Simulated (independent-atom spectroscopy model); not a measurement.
## Electron backscattering and penetration of Si₅Mo₁₀P

Material: Si₅Mo₁₀P, density 8.164 g/cm³ (from a DFT-relaxed cell). Monte Carlo simulation with 6000 electron tracks, free-atom Dirac elastic cross sections and the Joy-Luo stopping power; no straggling, secondaries or channelling.

Beam tilt 30° from the normal.

| beam (keV) | backscatter coefficient | mean exit energy / beam energy | depth holding 99 % of tracks (nm) | median deposition depth (nm) | radius holding 90 % of exits (nm) |
| --- | --- | --- | --- | --- | --- |
| 2 | 0.38 | 0.70 | 32 | 8.9 | 17 |
| 3 | 0.37 | 0.71 | 57 | 16 | 30 |
| 25 | 0.38 | 0.73 | 1600 | 460 | 940 |

Run: 1.0 s of CPU time on 1 thread of Intel(R) Xeon(R) Processor @ 2.60GHz (shared host), peak memory 0.87 GiB.
